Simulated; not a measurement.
Data:

Ag:
```
CELL_PARAMETERS angstrom
      2.68495     0.00000     0.00000
      0.00000     2.68495     0.00000
      0.00000     0.00000     2.68495
ATOMIC_POSITIONS crystal
  Ag 0.00000 0.00000 0.00000
```

This is the PBEsol-relaxed structure.

Task: All from DFT-PBEsol with PAW potentials, unless another level is named. Estimate the density of states at the Fermi level.

Result: 0.26 states/eV per atom (mean over ±0.08 eV).

Task: What about the gap with spin–orbit coupling?

Result: none (metallic).

Space group Pm-3m (simple cubic). The cell is a constructed one: a structure type filled with these elements; neither database checked (COD, Materials Project) lists it. It is not the phase usual at ambient conditions (space group No. 225). The cell was relaxed with PBEsol under the symmetry of its start. At this level the phase is mechanically unstable. The run is not spin-polarised. Scalar-relativistic: spin–orbit coupling is off unless named, which matters more the heavier the elements.

Potentials: the earlier of the program's two PAW sets. The files were generated under PBE; for other functionals the program regenerates the frozen cores, and for LDA and PBEsol the local potential too.
